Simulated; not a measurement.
The relaxed structure here is a generated cell of Si2Mo: the first start was made by placing the elements on the sites of a structure type, and the end was not matched to a known phase here, so it may be hypothetical. Known forms of Si2Mo include space group No. 139.

One stationary structure of Si$_{2}$Mo. Space group Fddd (No. 70), AFLOW prototype A2B_oF24_70_e_a (C54, as in TiSi2). Calculation: PBE (plane waves to 420 eV, PAW, scalar-relativistic).

Space group Fddd, origin choice 1 (No. 70); a = 4.6075 Å, b = 8.0567 Å, c = 8.7627 Å, α = β = γ = 90.00°

| atom | site | symmetry | x | y | z |
|---|---|---|---|---|---|
| Si | 16f | .2. | 0.0000 | 0.3366 | 0.0000 |
| Mo | 8a | 222 | 0.0000 | 0.0000 | 0.0000 |
(The calculation used a cell of 6 atoms; values per cell refer to that cell.)

```json
{
  "volume_per_atom": "13.55 Å³",
  "band_gap": "no gap (metallic)",
  "Density of states at the Fermi level": "about 0.16 states/eV/atom (0.05 eV Fermi–Dirac broadening, 13×13×13 k-mesh)",
  "shortest_distances": "Si–Si 2.55 Å; Mo–Si 2.57 Å; Mo–Mo 3.19 Å",
  "k-mesh": "13×13×13"
}
```

Band energies at high-symmetry points (eV from the Fermi level; labels of this space group; no spin-orbit coupling), from −5 eV up to 2.0 eV:

```tsv
point	energies
Γ	-4.86 -4.15 -3.95 -3.18 -2.42 -2.26 -2.19 0.30
Y	-4.05 -4.05 -3.48 -3.48 -2.86 -2.86 -0.47 -0.47
T	-3.07 -3.07 -2.90 -2.90 -2.47 -2.47 -1.11 -1.11 1.06 1.06
Z	-4.79 -4.79 -3.18 -3.18 -2.09 -2.09 -1.41 -1.41
Σ0	-4.99 -3.84 -3.62 -2.91 -2.15 -1.85 -1.79 -1.04 -1.04 0.36 1.39
U0	-4.99 -3.84 -3.62 -2.91 -2.15 -1.85 -1.79 -1.04 -1.04 0.36 1.39
C0	-4.40 -4.40 -4.00 -4.00 -3.10 -3.10 -2.82 -2.82 -0.14 -0.14 0.88 0.88 1.83 1.83
A0	-4.40 -4.40 -4.00 -4.00 -3.10 -3.10 -2.82 -2.82 -0.14 -0.14 0.88 0.88 1.83 1.83
```

No spin polarisation in the result.

The run could not lose the symmetry of its start; a randomly shaken copy of 12 atoms returns to this structure.
